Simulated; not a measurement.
KMgH$_{3}$ (cubic perovskite, Pm-3m) under volume change, PBE in a plane-wave PAW code, scaled uniformly.

| V (Å³/atom) | E − E(relaxed) (meV/atom) | P (GPa) |
|---|---|---|
| 11.855 | 13.2 | 3.89 |
| 12.246 | 5.6 | 2.41 |
| 12.637 | 1.3 | 1.12 |
| 13.028 | 0.0 | 0.00 |
| 13.419 | 1.2 | -0.97 |
| 13.810 | 4.6 | -1.82 |
| 14.200 | 10.0 | -2.56 |

Task: What does a third-order Birch–Murnaghan fit give for V₀, B₀ and B′?

Result: V₀ = 13.03 Å³/atom, B₀ = 34.7 GPa, B′ = 3.6.

The workflow started from an entry of the Crystallography Open Database (COD). Whether it is the stable phase at ambient conditions was not checked. Symmetry was held in the PBE relaxation; its stability against distortions is not shown here.

Potentials: the later of the program's two PAW sets.
